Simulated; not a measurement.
TaN (rock salt)

```yaml
crystal:
  lattice:
    - [0.00000, 4.41704, 4.41704]
    - [2.20852, 2.20852, 4.41704]
    - [2.20852, 2.20852, 0.00000]
  atoms:
    - { symbol: N, position: [0.00000, 0.00000, 0.00000] }
    - { symbol: N, position: [0.50000, 0.00000, 0.00000] }
    - { symbol: Ta, position: [0.00000, 0.50000, 0.50000] }
    - { symbol: Ta, position: [0.50000, 0.50000, 0.50000] }
```

A phonon eigenvector at X = (0.5, 0.5, 0.0) is frozen into this cell: atom i moves by Q times the vector below, so Q is the largest atomic displacement, in Å. The cell is held. It is one choice among 2 degenerate patterns. (q is in reciprocal vectors of the primitive cell; the cell shown is doubled to hold the pattern.)

```csv
atom,x,y,z
N1,0.000,1.000,0.000
N2,0.000,-1.000,0.000
Ta3,0.000,-0.881,0.000
Ta4,0.000,0.881,0.000
```

These are PBE (plane waves to 420 eV, PAW, scalar-relativistic) values and carry that method's errors. k mesh 18×18×18 (Γ-centred), Fermi-Dirac smearing 0.05 eV. Energies are smeared free energies. Stress and pressure are positive under compression. With partly filled bands, energies and forces of such displacements shift with the k mesh and the smearing. Spin-orbit coupling is left out, though Ta is heavy. TaN is run without spin polarisation. TaN was relaxed with its symmetry unable to fall. This is a high-temperature form of TaN. The zero of ΔE is the undisplaced structure.

### Question
Give the computed ΔE (meV/cell) and P (GPa) at Q (Å) = -0.275, -0.183, -0.046, 0.046, 0.092, 0.138.

### Answer
```tsv
Q (Å)	ΔE (meV/cell)	P (GPa)
-0.275	221	1.7
-0.183	-32	0.3
-0.046	-9	0.0
0.046	-9	0.0
0.092	-37	0.0
0.138	-55	0.1
```

(For displaced atoms, the force is minus the slope of the energy, and its curvature is a force constant, which sets phonon frequencies.)
